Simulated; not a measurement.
YN (rock salt)

```yaml
crystal:
  lattice:
    - [0.00000, 2.45292, 2.45292]
    - [2.45292, 0.00000, 2.45292]
    - [2.45292, 2.45292, 0.00000]
  atoms:
    - { symbol: Y, position: [0.00000, 0.00000, 0.00000] }
    - { symbol: N, position: [0.50000, 0.50000, 0.50000] }
```

The volume is varied about the relaxed value V₀ at fixed cell shape. Symmetry pins the atoms to their sites.

All values below come from PBE (plane waves to 420 eV, PAW, scalar-relativistic). k mesh 12×12×12 (Γ-centred), Fermi-Dirac smearing 0.05 eV. Energies are smeared free energies. Stress and pressure are positive under compression. The relaxation of YN began in P3_121 and ended in this group. YN is run without spin polarisation. YN was relaxed with its symmetry unable to fall. ΔE is measured from the relaxed starting cell.

### Question
Predict the ΔE (meV/atom) and P (GPa) at V/V₀ = 0.960, 0.970, 0.980, 1.010, 1.030.

### Answer
```tsv
V/V₀	ΔE (meV/atom)	P (GPa)
0.960	12.6	7.1
0.970	7.0	5.2
0.980	3.0	3.4
1.010	0.7	-1.6
1.030	6.3	-4.4
```

(A scan under strain: stresses follow from slopes of the energy per volume, elastic moduli from its curvatures.)
